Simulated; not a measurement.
**Al4C3: relaxation**

Run with:

```bash
dft run input.yaml --threads 2 --pin off --max-ram 3584MiB --backend cpu --events-out ev --progress --plain --runs-dir out
```

input.yaml:

```yaml
crystal:
  lattice:
    - [0.0, -1.69781, 2.864826]
    - [0.650812, -1.568111, -2.864826]
    - [8.519898, 0.0, 0.0]
  atoms:
    - { symbol: Al, position: [0.295, 0.59, 0.115] }
    - { symbol: C, position: [0.219, 0.438, 0.343] }
    - { symbol: Al, position: [0.871, 0.742, 0.387] }
    - { symbol: Al, position: [0.704, 0.408, 0.888] }
    - { symbol: C, position: [0.783, 0.566, 0.651] }
    - { symbol: C, position: [0.0, 0.0, 0.0] }
    - { symbol: Al, position: [0.131, 0.262, 0.607] }
  symmetry: { tolerance: 0.0003 }
kpoints:
  mp_grid: { grid: [6, 6, 6], shift: [0, 0, 0] }
magnetization:
  spin_polarized: false
scf:
  occupations: { method: fermi_dirac }
  lower_state_search: "off"
hamiltonian:
  pseudopotentials: { kind: paw }
  xc: pbe
basis:
  ecutwfc: 420
  fft_grid_basis: typed
relax:
  max_steps: 80
  f_tol: 0.03
output:
  forces: true
  stress: true
  eigenvalues: true
  populations: true
  elf: true
  write_potential: true
  volumetric_format: npy
  dos:
    e_range: [-12, 8]
    de: 0.05
    projected: { site_lists: { Al: [Al], C: [C] } }
  bader: false
checkpoint:
  read: saved_state
```


The smearing width isn't typed, so it takes its default of 0.1 eV.

The saved state is a converged single point of the same cell.

Steps:

```csv
step,ΔF (meV/atom),max force component (eV/Å),SCF iterations,step was
1,0.0,1.697,6,accepted
2,-11.8,0.260,6,accepted
3,-12.3,0.110,6,accepted
4,-12.4,0.005,6,accepted
```

Before:

Space group R3m (No. 160); the run's cell has a = 3.330 Å, b = 3.330 Å, c = 8.520 Å, α = 78.73°, β = 90.00°, γ = 120.00°. Shortest distances: Al–C 1.89 Å, Al–Al 2.65 Å, C–C 3.20 Å.

The relaxed structure.

Space group R-3m (No. 166); the run's cell has a = 3.330 Å, b = 3.330 Å, c = 8.520 Å, α = 78.73°, β = 90.00°, γ = 120.00°. Shortest distances: Al–C 1.91 Å, Al–Al 2.66 Å, C–C 3.15 Å.

```yaml
crystal:
  lattice:
    - [0.00000, -1.69781, 2.86483]
    - [0.65081, -1.56811, -2.86483]
    - [8.51990, -0.00001, 0.00000]
  atoms:
    - { symbol: Al, position: [0.29397, 0.58793, 0.11810] }
    - { symbol: C, position: [0.21716, 0.43432, 0.34852] }
    - { symbol: Al, position: [0.87058, 0.74117, 0.38825] }
    - { symbol: Al, position: [0.70689, 0.41378, 0.87933] }
    - { symbol: C, position: [0.78370, 0.56740, 0.64891] }
    - { symbol: C, position: [0.00043, 0.00086, 0.99870] }
    - { symbol: Al, position: [0.13027, 0.26054, 0.60919] }
```

```yaml
Free_energy_lowered_by: 12.4 meV/atom
Final_pressure: 3.92 GPa
Relaxation_steps_listed: 4
Gap_on_the_mesh: 1.32 eV
```

Caveats: the SCF threshold is looser than advised for a stress; the relaxation held the start's symmetry, so the end may be a saddle point.

Time: 9.5 s on 2 threads of Arm Neoverse V2 (shared host), peak memory 0.33 GiB, from a saved density.
